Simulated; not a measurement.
SnO2 with phosphorus replacing Sn: do the settings matter for the field gradients?

Cell: a supercell of SnO2 (rutile type, P4_2/mnm) built from a measured structure from the Crystallography Open Database (COD), with the ions relaxed around the defect (PBE).

```cif
data_structure
_symmetry_space_group_name_H-M 'P 1'
_symmetry_Int_Tables_number 1
_cell_length_a 6.7005
_cell_length_b 6.7005
_cell_length_c 9.5595
_cell_angle_alpha 90.000
_cell_angle_beta 90.000
_cell_angle_gamma 90.000
_cell_volume 429.20
loop_
_atom_site_label
_atom_site_type_symbol
_atom_site_fract_x
_atom_site_fract_y
_atom_site_fract_z
_atom_site_occupancy
P1 P 0.00000 0.00000 0.00035 1
Sn2 Sn 0.00000 0.00000 0.32633 1
Sn3 Sn 0.00000 0.00000 0.67437 1
Sn4 Sn 0.50000 0.50000 0.00035 1
Sn5 Sn 0.50000 0.50000 0.33242 1
Sn6 Sn 0.50000 0.50000 0.66827 1
Sn7 Sn 0.50000 0.00000 0.16304 1
Sn8 Sn 0.50000 0.00000 0.50037 1
Sn9 Sn 0.50000 0.00000 0.83769 1
Sn10 Sn 0.00000 0.50000 0.16123 1
Sn11 Sn 0.00000 0.50000 0.50034 1
Sn12 Sn 0.00000 0.50000 0.83945 1
O13 O 0.28137 0.00000 0.00033 1
O14 O 0.30421 0.00000 0.33100 1
O15 O 0.30421 0.00000 0.66975 1
O16 O 0.80235 0.50000 0.00033 1
O17 O 0.80792 0.50000 0.32832 1
O18 O 0.80792 0.50000 0.67237 1
O19 O 0.50000 0.30415 0.16565 1
O20 O 0.50000 0.30590 0.50036 1
O21 O 0.50000 0.30415 0.83504 1
O22 O 0.00000 0.82458 0.13638 1
O23 O 0.00000 0.80593 0.50035 1
O24 O 0.00000 0.82460 0.86428 1
O25 O 0.71863 0.00000 0.00033 1
O26 O 0.69579 0.00000 0.33100 1
O27 O 0.69579 0.00000 0.66975 1
O28 O 0.19765 0.50000 0.00033 1
O29 O 0.19208 0.50000 0.32832 1
O30 O 0.19208 0.50000 0.67237 1
O31 O 0.50000 0.69585 0.16565 1
O32 O 0.50000 0.69410 0.50036 1
O33 O 0.50000 0.69585 0.83504 1
O34 O 0.00000 0.17542 0.13638 1
O35 O 0.00000 0.19407 0.50035 1
O36 O 0.00000 0.17540 0.86428 1
```

Sites (sets of like atoms) are named by element and the number of their first atom in this list.

Reference run. All values are calculated (DFT, PBE, plane waves and PAW, scalar-relativistic, collinear spin, 420 eV cutoff, Γ-centred 3×3×2 k-points, Fermi–Dirac smearing 0.01 eV), not measured. Start moments as typed (μB): 1 on each P, none on the rest.

**Question.** The input is changed as follows: `scf.n_extra_bands`: not typed → 16; `scf.occupations.width`: 0.01 → not typed; `scf.occupations.method`: fermi_dirac → tetrahedron_uncorrected. What happens to V_zz (10²¹ V/m²) and η?

**Answer.** 

```csv
site,atom,V_zz reference,η reference,V_zz changed,η changed
P,1,3.68,0.13,3.59,0.15
Sn2,2,12.43,0.51,12.48,0.50
Sn4,4,5.37,0.34,5.43,0.31
Sn5,5,5.19,0.86,5.24,0.84
Sn7,7,-5.85,0.61,-5.85,0.64
Sn8,8,6.57,0.13,6.61,0.12
Sn10,10,14.32,0.67,14.19,0.67
O13,13,-13.74,0.84,-13.73,0.84
O17,17,-10.26,0.25,-10.23,0.25
O20,20,-10.61,0.14,-10.57,0.14
O22,22,-12.53,0.97,-12.51,0.97
O23,23,-11.46,0.02,-11.43,0.01
```

The largest change of V_zz is on Sn10, from 14.32 to 14.19. In per cent, |V_zz| changes by -2 on P, -1 to +1 on Sn, 0 on O (all sites that start above 2). The table leaves out 4 of the 16 sites, with |V_zz| up to 11.65; their tensors move by 0.04 at most along any direction. The statements above cover all sites. New warnings: band table not solved further, moment headroom below auto.

On the reference run: The defect repeats with the cell of 36 atoms, so it feels its images: sites between two images don't show the values beside a lone defect, and zeros or small values of η there can come from the images' arrangement. O and Sn carry a gradient in the pure host already, so the values there aren't the defect's effect alone. The centre was started off its lattice site, so that it could distort. The defect cell has no gap above 0.1 eV on its mesh, so the values can hang on the smearing and the k-mesh. Without spin–orbit coupling (the program notes it for Sn) the gradients can shift by some per cent, and by up to a factor of two, as the program warns. The cell keeps the host's lattice, where the PBE pressure is 6 GPa. The start moments die out, and the run ends without spin.

Run times: of two timed runs behind this (inputs of 36 atoms), the shorter needed 64 s of wall time and the longer 3.4 min, on 4 threads of Intel Xeon Platinum 8488C (Sapphire Rapids). Launch command: `dft run input.yaml --threads 4 --pin off --max-ram 10240MiB --backend cpu --events-out ev --progress --plain --runs-dir out`. The machines were shared, so the times are rough. The program was a development build.
